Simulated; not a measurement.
A run. Input:

Input:
```yaml
crystal:
  lattice:
    - [2.7400001704, 0.0, 0.0]
    - [-1.3700000852, 2.372909754, 0.0]
    - [0.0, 0.0, 4.39496]
  atoms:
    - { symbol: Tc, position: [0.3333333333, 0.6666666667, 0.75] }
    - { symbol: Tc, position: [0.6666666667, 0.3333333333, 0.25] }
kpoints:
  mp_grid: { grid: [14, 14, 8] }
basis: { xc_grid: 2 }
hamiltonian:
  xc: pbesol
  pseudopotentials: { paw: { folder: ./paw }, kind: paw }
scf:
  occupations: { method: gaussian, width: 0.1 }
relax:
  f_tol: 0.02
  max_steps: 150
  cell: {}
output: { eigenvalues: true }
```

Output (shortened):

```
Pseudopotential: Tc, paw, valence charge 15
Functional definition: PBEsol
Crystal: 2 atoms, lattice volume = 28.575 Å³
Basis set: ecut = 500 eV, 713 PW (Γ), exchange–correlation on 40×40×72 points (8 copies of the dense FFT grid, shifted against one another)
Bands: 19, of which v1, the nominal top of the filled ones, is band 15 counted from 1 (14 counted from 0)
Symmetry: 24 space group operations
Space group: P63/mmc (ITA 194), of the structure as read, at distance tolerance 3.1e-5 Å
k-points: 120 of 1568
SCF 1 converged in 6 iterations: F = -10675.366316 eV  dr2 = 6.69e-9
relax step   1: F+E_penalty+E_count = -10675.36631613 eV  Δ(F+E_penalty+E_count) = +0.000e0 eV  max|allowed force component| = 4.221e-17 eV/Å  Δτ_max = 0.0000 Å  P = -6.350 GPa  Ω = 28.575 Å³  (6 SCF iters, dr2 threshold 1.00e-7 eV, accepted)
Crystal: 2 atoms, lattice volume = 27.146 Å³
Basis set: ecut = 500 eV, 687 PW (Γ), exchange–correlation on 40×40×72 points (8 copies of the dense FFT grid, shifted against one another)
SCF 2 converged in 6 iterations: F = -10675.350054 eV  dr2 = 1.37e-11
relax step   2: F+E_penalty+E_count = -10675.35005425 eV  Δ(F+E_penalty+E_count) = +1.626e-2 eV  max|allowed force component| = 4.337e-18 eV/Å  Δτ_max = 0.0000 Å  P = +10.841 GPa  Ω = 27.146 Å³  energy of the carried Pulay correction = +1.674e-4 eV  (6 SCF …
Crystal: 2 atoms, lattice volume = 28.030 Å³
Basis set: ecut = 500 eV, 699 PW (Γ), exchange–correlation on 40×40×72 points (8 copies of the dense FFT grid, shifted against one another)
SCF 3 converged in 6 iterations: F = -10675.378045 eV  dr2 = 1.43e-12
relax step   3: F+E_penalty+E_count = -10675.37804475 eV  Δ(F+E_penalty+E_count) = -1.173e-2 eV  max|allowed force component| = 5.782e-18 eV/Å  Δτ_max = 0.0000 Å  P = -0.343 GPa  Ω = 28.030 Å³  energy of the carried Pulay correction = +6.286e-5 eV  (6 SCF iters, accepted)
Crystal: 2 atoms, lattice volume = 27.999 Å³
SCF 4 converged in 6 iterations: F = -10675.378087 eV  dr2 = 2.16e-14
relax step   4: F+E_penalty+E_count = -10675.37808665 eV  Δ(F+E_penalty+E_count) = -4.189e-5 eV  max|allowed force component| = 3.412e-17 eV/Å  Δτ_max = 0.0000 Å  P = +0.016 GPa  Ω = 27.999 Å³  energy of the carried Pulay correction = +6.643e-5 eV  (6 SCF …
Crystal: 2 atoms, lattice volume = 27.999 Å³
Basis set: ecut = 500 eV, 699 PW (Γ), exchange–correlation on 40×40×64 points (8 copies of the dense FFT grid, shifted against one another)
SCF 5 converged in 8 iterations: F = -10675.378040 eV  dr2 = 2.48e-17
relax step   5: F+E_penalty+E_count = -10675.37803985 eV  Δ(F+E_penalty+E_count) = +4.679e-5 eV  max|allowed force component| = 3.701e-17 eV/Å  Δτ_max = 0.0000 Å  P = +0.005 GPa  Ω = 27.999 Å³  stress off target by 3.12e-2 GPa  SCF on the basis re-selected at …
SCF converged after 8 iterations
Stability not checked: this state was not tested for a lower state beside it, because too few of the mixer's solves of this state at the end of the SCF gave a …
Free energy (F): -10675.378040 eV
Harris-Foulkes:  -10675.378040 eV  (|F-HF|=1.82e-12)
Internal energy: -10675.367454 eV  (E = F + TS)
E sigma→0 (E₀):  -10675.372747 eV
Entropy (-TS):   -0.010586 eV (-5.293 meV/atom)
Fermi energy:    22.776193 eV
--- Per-component energies (eV) ---
  E_band       = -83.491780
  E_kinetic    = 1247.949538
  E_local      = -2330.274838  (includes V_loc(G=0)·N_el)
  E_nonlocal   = 577.332109
  E_hartree    = 627.212025
  E_xc         = -476.425484
  E_vxc        = -588.946748  (∫ρ·V_xc dr)
  E_paw        = -6439.286687  (= ΣΔE_a)
  E_vpaw       = -243.975863  (= ΣTr[D̂ρ^β])
  E_aug_tail   = -0.000026  (compensation charges beyond the density's cutoff)
  E_ewald      = -3882.327779
  E_core_change = 0.453689  (= ΣΔE_core)
  E_smearing   = -0.010586  (= −TS)
  E_closure    = 0.000000  (closes the sum)
  Σ components = -10675.378040   (vs F -10675.378040, Δ=0.00e0)
--- Forces (eV/Å), atoms counted from 1 ---
  atom   1  Tc     0.00000000     0.00000000     0.00000000
  atom   2  Tc     0.00000000     0.00000000     0.00000000
  max |Σ_I F_I| component: 4.63e-18 eV/Å
--- Stress (GPa, compression-positive) ---
        0.023475       0.000000       0.000000
        0.000000       0.023475       0.000000
        0.000000       0.000000      -0.031221
  P = ⅓ Tr σ = 0.0052 GPa (0.052 kbar)
--- Band table (eV; the first three rows and the last of 120) ---
  k-point 0: bands = ["-43.9126", "-43.6453", "-16.6118", "-15.4121", "-15.4121", "-15.2094", "-15.2094", "-15.1642", "15.3600", "17.2156", "21.1937", "21.1937", "21.2890", "21.9471", "21.9471", "22.6609", "22.6609", "24.5349", "25.4352"]
  k-point 1: bands = ["-43.9027", "-43.6557", "-16.5598", "-15.4045", "-15.4045", "-15.2228", "-15.2172", "-15.2172", "15.5370", "17.2720", "21.1030", "21.1030", "21.1934", "21.8391", "21.8391", "22.9023", "22.9023", "24.0232", "25.4499"]
  k-point 2: bands = ["-43.8742", "-43.6852", "-16.4104", "-15.3880", "-15.3827", "-15.3827", "-15.2394", "-15.2394", "16.0328", "17.4085", "20.9575", "20.9728", "20.9728", "21.5779", "21.5779", "22.8593", "23.4614", "23.4614", "25.4158"]
  k-point 119: bands = ["-43.6091", "-43.6091", "-16.3333", "-16.3333", "-15.9833", "-15.9833", "-15.4207", "-15.4207", "18.6907", "18.6907", "19.5368", "19.5368", "20.9721", "20.9721", "22.7616", "22.7616", "25.5491", "25.5491", "31.9386"]
--- Relaxed structure (4 steps of the walk, 3 accepted, 1 SCFs on fresh bases) ---
  F+E_penalty+E_count = -10675.37803985 eV   max|allowed force component| = 3.701e-17 eV/Å   (the final SCF, on the basis selected at the relaxed cell)
  cell:  # Å, volume = 27.9989 Å³
    - [2.7232901194437265, 0.0, 0.0]
    - [-1.3616450597218632, 2.3584384253134254, -6.234679823311436e-19]
    - [0.0, -1.1547497072072265e-18, 4.359356555909121]
  atoms:
    - { symbol: Tc, position: [0.3333333333333333, 0.6666666666666666, 0.7499999999999999] }
    - { symbol: Tc, position: [0.6666666666666666, 0.3333333333333333, 0.25] }
```

Cost: very roughly 25 core-seconds on shared cores.

Space group P6_3/mmc (hcp (Mg type)). The PBEsol relaxation kept the symmetry of its start. No spin polarisation was allowed. Spin–orbit coupling is left out wherever it is not named.

Potentials: the earlier of the program's two PAW sets. The files were generated under PBE; for other functionals the program regenerates the frozen cores, and for LDA and PBEsol the local potential too.

The program is a plane-wave DFT code.
